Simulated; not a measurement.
Data:

```yaml
crystal:
  lattice:
    - [5.56536, 0.00000, 0.00000]
    - [0.00000, 5.56536, 0.00000]
    - [0.00000, 0.00000, 3.29260]
  atoms:
    - { symbol: Mg, position: [0.32098, 0.67902, 0.00000] }
    - { symbol: Mg, position: [0.67902, 0.32098, 0.00000] }
    - { symbol: Mg, position: [0.82098, 0.82098, 0.50000] }
    - { symbol: Mg, position: [0.17902, 0.17902, 0.50000] }
    - { symbol: O, position: [0.31675, 0.31675, 0.00000] }
    - { symbol: O, position: [0.68325, 0.68325, 0.00000] }
    - { symbol: O, position: [0.18325, 0.81675, 0.50000] }
    - { symbol: O, position: [0.81675, 0.18325, 0.50000] }
```

Problem. Reduce this cell to its standard setting and name the space group.

Solution. Tetragonal, point group 4/mmm, Pearson symbol tP8; the primitive cell holds 8 atoms. Sites, in one of the equivalent choices of origin:

Space group P4₂/mnm (No. 136); a = b = 5.565 Å, c = 3.293 Å, α = β = γ = 90.00°

```csv
atom,site,symmetry,x,y,z
Mg,4g,m.2m,0.1790,0.1790,0.5000
O,4f,m.2m,0.3167,0.3167,0.0000
```

Relaxed structure: PBE, not spin-polarised, no dispersion term. These elements were put into this structure type; it need not be a real phase. Worked out with spglib and pymatgen to 0.01 Å.
